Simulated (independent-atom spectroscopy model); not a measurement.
Calculated: specular X-ray reflectivity by Parratt recursion with Névot-Croce roughness and Henke factors; no beam divergence or background; θ is the grazing angle of incidence, not 2θ. Photon energy 17479.3 eV (λ = 0.7093 Å).

Question: A film of SnO₂ lies on MgO (density 3.58 g/cm³, roughness 0.7 nm). What thickness, density and surface roughness give this curve?

```tsv
θ (°)	log₁₀ R
0.09	-0.01
0.13	-0.07
0.17	-0.46
0.21	-1.40
0.25	-2.13
0.29	-1.97
0.33	-2.26
0.37	-2.91
0.41	-3.07
0.45	-2.94
0.49	-3.14
0.53	-3.61
0.57	-3.82
0.61	-3.70
0.65	-3.81
0.69	-4.14
0.73	-4.41
0.77	-4.37
0.81	-4.41
0.85	-4.64
0.89	-4.90
0.93	-4.97
0.97	-5.00
1.01	-5.15
1.05	-5.37
1.09	-5.51
1.13	-5.57
1.17	-5.68
1.21	-5.86
1.25	-6.02
1.29	-6.12
1.33	-6.23
1.37	-6.38
1.41	-6.54
1.45	-6.67
1.49	-6.79
1.53	-6.93
1.57	-7.08
1.61	-7.23
1.65	-7.36
1.69	-7.50
1.73	-7.65
1.77	-7.80
1.81	-7.95
1.85	-8.10
1.89	-8.25
1.93	-8.40
1.97	-8.56
2.01	-8.72
2.05	-8.87
```

Answer: The curve was made with thickness 11.5 nm, density 6.4 g/cm³ and roughness 0.43 nm. In a fit the fringe spacing fixes the thickness, the fringe contrast, and the critical angle where the film's is the higher one, the density, and the decay at high angle the roughness. Three successive clear minima on this grid, from 0.41° to 0.73°, give λ/(2Δsin θ) ≈ 13 nm without a refraction correction.
